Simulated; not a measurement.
NaF (rock salt, Fm-3m) under volume change, PBEsol (plane waves, PAW), scaled uniformly.

| V (Å³/atom) | E − E(relaxed) (meV/atom) | P (GPa) | gap on the k-mesh (eV) |
|---|---|---|---|
| 11.280 | 18.2 | 5.69 | 6.72 |
| 11.652 | 7.6 | 3.47 | 6.54 |
| 12.024 | 1.8 | 1.59 | 6.36 |
| 12.396 | 0.0 | 0.00 | 6.20 |
| 12.768 | 1.6 | -1.34 | 6.05 |
| 13.139 | 6.0 | -2.47 | 5.91 |
| 13.511 | 12.9 | -3.43 | 5.77 |

What does a third-order Birch–Murnaghan fit give for V₀, B₀ and B′?

V₀ = 12.40 Å³/atom, B₀ = 48.5 GPa, B′ = 4.6.

How does the gap respond to pressure near equilibrium?

dE_g/d ln V ≈ -5.2 eV, so dE_g/dP = −(dE_g/d ln V)/B₀ ≈ 110 meV/GPa (for the gap sampled on this mesh).

The cell was relaxed with PBEsol under the symmetry of its start.

Potentials: the earlier of the program's two PAW sets. The files were generated under PBE; for other functionals the program regenerates the frozen cores, and for LDA and PBEsol the local potential too.
